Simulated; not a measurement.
The start is a randomly generated symmetric cell of ScF3 (space group No. 75). The structure is fully relaxed (lattice and positions, P = 0) with PBE (plane waves to 420 eV, PAW, scalar-relativistic). The first steps use a coarse 6×6×3 k-mesh.

The start:
```yaml
crystal:
  lattice:
    - [4.16723, 0.00000, 0.00000]
    - [0.00000, 4.16723, 0.00000]
    - [0.00000, 0.00000, 8.76313]
  atoms:
    - { symbol: F, position: [0.33475, 0.90507, 0.61487] }
    - { symbol: F, position: [0.66525, 0.09493, 0.61487] }
    - { symbol: F, position: [0.09493, 0.33475, 0.61487] }
    - { symbol: F, position: [0.90507, 0.66525, 0.61487] }
    - { symbol: F, position: [0.00000, 0.50000, 0.94143] }
    - { symbol: F, position: [0.50000, 0.00000, 0.94143] }
    - { symbol: Sc, position: [0.00000, 0.50000, 0.30992] }
    - { symbol: Sc, position: [0.50000, 0.00000, 0.30992] }
```

Does the structure survive the relaxation? Give the final space group.

The space group goes from P4 (No. 75) to Pm-3m (No. 221); the end is ReO3 type, with 4 atoms in the primitive cell.

How do the shortest distances between atoms change?

The closest pairs of elements (up to four, under 3.6 Å), start → end: F–F 1.59 → 2.87 Å; F–Sc 2.79 → 2.03 Å; Sc–Sc 2.95 → 4.06 Å.

Write out the relaxed structure.


Space group Pm-3m (No. 221); a = b = c = 4.063 Å, α = β = γ = 90.00°

```json
[
 {"atom": "F", "site": "3c", "symmetry": "4/mm.m", "x": "0.0000", "y": "0.5000", "z": "0.5000"},
 {"atom": "Sc", "site": "1b", "symmetry": "m-3m", "x": "0.5000", "y": "0.5000", "z": "0.5000"}
]
```

Final values are on a 8×8×8 k-mesh of the relaxed cell. No spin polarisation in the result.

The run could not lose the symmetry of its start.
